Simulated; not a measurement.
Unnamed-code input:

Unnamed-code input:
```yaml
crystal:
  lattice:
    - [3.8005736142, 0.0, 0.0]
    - [-1.9002868071, 3.2913932989, 0.0]
    - [0.0, 0.0, 6.8904829608]
  atoms:
    - { symbol: Zr, position: [0.0, 0.0, 0.0] }
    - { symbol: Se, position: [0.3333333333, 0.6666666667, 0.2295568867] }
    - { symbol: Se, position: [0.6666666667, 0.3333333333, 0.7704431133] }
kpoints:
  mp_grid: { grid: [8, 8, 4] }
  band_path:
    path:
      - [[0.0, 0.0, 0.0], [0.5, 0.0, 0.0], [0.3333333333, 0.3333333333, 0.0], [0.0, 0.0, 0.0], [0.0, 0.0, 0.5], [0.5, 0.0, 0.5], [0.3333333333, 0.3333333333, 0.5], [0.0, 0.0, 0.5]]  # Γ-M-K-Γ-A-L-H-A
      - [[0.5, 0.0, 0.5], [0.5, 0.0, 0.0]]  # L-M
      - [[0.3333333333, 0.3333333333, 0.5], [0.3333333333, 0.3333333333, 0.0]]  # H-K
      - [VBM, CBM]
    npoints: 12
basis: { xc_grid: 2 }
hamiltonian:
  xc: pbe
  pseudopotentials: { kind: paw }
scf:
  n_extra_bands: 8
  convergence: { dr2_threshold: 0.0000000001 }
  occupations: { method: fixed }
checkpoint: { write: static.run }
output:
  forces: true
  stress: true
  eigenvalues: true
  cutoff_correction: 700 eV
  dos:
    e_range: [-15.0, 12.0]
    de: 0.05
    nscf_kmesh: { grid: [13, 13, 6] }
    projected: { site_lists: { cell: [Se, Zr] } }
```

Output (shortened):

```
Pseudopotentials: kind: paw
Pseudopotential: Zr, paw, valence charge 12
Pseudopotential: Se, paw, valence charge 16
Functional definition: PBE
Crystal: 3 atoms, lattice volume = 86.194 Å³
Basis set: ecut = 420 eV, 1691 PW (Γ), exchange–correlation on 54×54×96 points (8 copies of the dense FFT grid, shifted against one another)
Bands: 30, of which v1, the nominal top of the filled ones, is band 22 counted from 1 (21 counted from 0)
Symmetry: 12 space group operations
Space group: P-3m1 (ITA 164), of the structure as read, at distance tolerance 4.4e-5 Å
k-points: 35 of 256
Initial wavefunctions: pseudopotential atomic-orbital guess
Eigensolver: davidson
Functional: x = pbe(κ = 0.804, μ = 0.2195149727645171), c = pbe(β = 0.06672455060314922)
SCF iter   1: F=—  HF=-15126.070762 eV  |F-HF|=—  |Δ(HF+E_count)|=         —  Δρ=1.20e-3  dr2=1.74e-3  ethr=1.77e-3  ⟨swp⟩=4.1  Hψ=3745  notcnv=0  defer=159
all-band conjugate gradients solve this SCF's bands
preconditioner: auto → Resta (q_TF=auto, 2.439 Å⁻¹)
SCF iter   2: F=—  HF=-15126.070602 eV  |F-HF|=—  |Δ(HF+E_count)|=   1.59e-4  Δρ=6.57e-4  dr2=1.98e-4  ethr=3.96e-6  ⟨swp⟩=2.0  Hψ=2170  notcnv=0  defer=210
SCF iter   3: F=—  HF=-15126.070755 eV  |F-HF|=—  |Δ(HF+E_count)|=   1.53e-4  Δρ=3.36e-4  dr2=6.49e-5  ethr=4.50e-7  ⟨swp⟩=3.0  Hψ=1737  notcnv=0  defer=190
SCF iter   4: F=—  HF=-15126.070835 eV  |F-HF|=—  |Δ(HF+E_count)|=   8.02e-5  Δρ=5.91e-5  dr2=3.81e-6  ethr=1.47e-7  ⟨swp⟩=2.0  Hψ=1240  notcnv=0  defer=167
SCF iter   5: F=—  HF=-15126.070842 eV  |F-HF|=—  |Δ(HF+E_count)|=   6.78e-6  Δρ=1.88e-5  dr2=3.55e-7  ethr=8.67e-9  ⟨swp⟩=2.0  Hψ=1235  notcnv=0  defer=78
SCF iter   6: F=—  HF=-15126.070843 eV  |F-HF|=—  |Δ(HF+E_count)|=   1.01e-6  Δρ=4.55e-6  dr2=2.05e-8  ethr=8.06e-10  ⟨swp⟩=2.0  Hψ=1255  notcnv=0  defer=85
SCF iter   7: F=—  HF=-15126.070843 eV  |F-HF|=—  |Δ(HF+E_count)|=   5.86e-8  Δρ=9.43e-7  dr2=2.14e-9  ethr=4.67e-11  ⟨swp⟩=2.0  Hψ=1643  notcnv=0  defer=89
SCF iter   8: F=-15126.070843 eV  HF=-15126.070843 eV  |F-HF|=3.82e-11  |Δ(HF+E_count)|=  9.60e-10  Δρ=2.49e-7  dr2=9.68e-11  ethr=1.00e-12  ⟨swp⟩=9.1  Hψ=6128  notcnv=0
SCF 1 converged in 8 iterations: F = -15126.070843 eV  dr2 = 9.68e-11
NSCF: frozen V_eff on 34 k-points
NSCF: frozen V_eff on 34 k-points
NSCF: frozen V_eff on 34 k-points
NSCF: frozen V_eff on 34 k-points
NSCF: frozen V_eff on 5 k-points
NSCF: frozen V_eff on 11 k-points
NSCF: frozen V_eff on 11 k-points
NSCF: frozen V_eff on 11 k-points
NSCF: frozen V_eff on 11 k-points
NSCF: frozen V_eff on 11 k-points
NSCF: frozen V_eff on 124 k-points
NSCF: frozen V_eff on 112 k-points
SCF converged after 8 iterations
Free energy (F): -15126.070843 eV
Harris-Foulkes:  -15126.070843 eV  (|F-HF|=3.82e-11)
Internal energy: -15126.070843 eV  (E = F + TS)
E sigma→0 (E₀):  -15126.070843 eV
Estimated correction to a cutoff of 700 eV: -0.001472 eV
Fermi energy:    7.187433 eV
--- Per-component energies (eV) ---
  E_band       = -960.779553
  E_kinetic    = 569.060799
  E_local      = -6582.518603  (includes V_loc(G=0)·N_el)
  E_nonlocal   = -1114.097258
  E_hartree    = 3097.556708
  E_xc         = -370.684850
  E_vxc        = -387.939287  (∫ρ·V_xc dr)
  E_paw        = -6775.294306  (= ΣΔE_a)
  E_vpaw       = 359.602122  (= ΣTr[D̂ρ^β])
  E_aug_tail   = -0.001170  (compensation charges beyond the density's cutoff)
  E_ewald      = -3950.092163
  E_smearing   =  0.000000  (= −TS)
  E_closure    = 0.000000  (closes the sum)
  Σ components = -15126.070843   (vs F -15126.070843, Δ=0.00e0)
  [band-id]    e_kinetic+e_local+e_nonlocal+2·e_hartree+e_vxc+e_vpaw+e_augmentation_tail = -960.779981   (vs E_band -960.779553, Δ=-4.28e-4)
--- Forces (eV/Å), atoms counted from 1 ---
  atom   1  Zr     0.00000000     0.00000000     0.00000000
  atom   2  Se     0.00000000     0.00000000     0.00004152
  atom   3  Se     0.00000000     0.00000000    -0.00004152
  max |Σ_I F_I| component: 0.0 eV/Å
--- Stress (GPa, compression-positive) ---
        0.000270       0.000000       0.000000
        0.000000       0.000270       0.000000
        0.000000       0.000000       0.001393
  P = ⅓ Tr σ = 0.0006 GPa (0.006 kbar)
  The stress holds the Pulay correction. Without it, at fixed plane waves, as pw.x and ABINIT print it: P = -0.0134 GPa
  The stress includes an estimate of the error left by incomplete SCF convergence (largest component 0.0001 GPa).
--- Band table (eV; the first three rows and the last of 35) ---
  k-point 0: bands = ["-42.2874", "-39.6126", "-39.6126", "-39.6125", "-39.6125", "-39.6062", "-39.6062", "-39.6060", "-39.6060", "-39.6060", "-39.6059", "-20.3201", "-20.2156", "-20.2156", "-5.7719", "-4.8040", "2.9074", "4.6813", "4.6813", "6.6813", "7.1874", "7.1874", "8.3012", "8.3012", "8.7335", "11.5865", "11.5865", "11.6712", "12.4875", "16.3362"]
  k-point 1: bands = ["-42.2874", "-39.6127", "-39.6127", "-39.6125", "-39.6125", "-39.6062", "-39.6062", "-39.6060", "-39.6060", "-39.6060", "-39.6059", "-20.3201", "-20.2156", "-20.2156", "-5.7344", "-4.8595", "3.1318", "4.6873", "4.6873", "6.0925", "7.1642", "7.1642", "8.2977", "8.2977", "8.9483", "11.6489", "11.6489", "12.2983", "12.5647", "15.9180"]
  k-point 2: bands = ["-42.2874", "-39.6127", "-39.6127", "-39.6125", "-39.6125", "-39.6062", "-39.6062", "-39.6060", "-39.6060", "-39.6060", "-39.6059", "-20.3202", "-20.2156", "-20.2156", "-5.6920", "-4.9196", "3.4250", "4.6933", "4.6933", "5.5323", "7.1412", "7.1412", "8.2942", "8.2942", "9.0681", "11.7127", "11.7127", "12.6307", "13.3341", "14.7088"]
  k-point 34: bands = ["-42.2768", "-39.6126", "-39.6125", "-39.6124", "-39.6099", "-39.6061", "-39.6060", "-39.6059", "-39.6058", "-39.6056", "-39.6055", "-20.3582", "-20.3097", "-20.2734", "-4.7745", "-4.6563", "3.3599", "3.7589", "4.3077", "4.9201", "5.0596", "5.4545", "8.7851", "9.5583", "9.6425", "11.4495", "12.2108", "13.9454", "14.4632", "15.5474"]
  band table: 30 of 30 bands, residual norms ≤ 1.0e-3 eV
```

Cost: about 27 core-seconds (a rough figure) on shared cores.

Symmetry was held in the PBE relaxation. No spin polarisation was allowed. A crystal of weakly bound layers computed without a dispersion correction: the cell and the soft elastic constants depend strongly on that. Spin–orbit coupling is left out wherever it is not named.

Potentials: the later of the program's two PAW sets.

The unnamed code is a plane-wave DFT program.
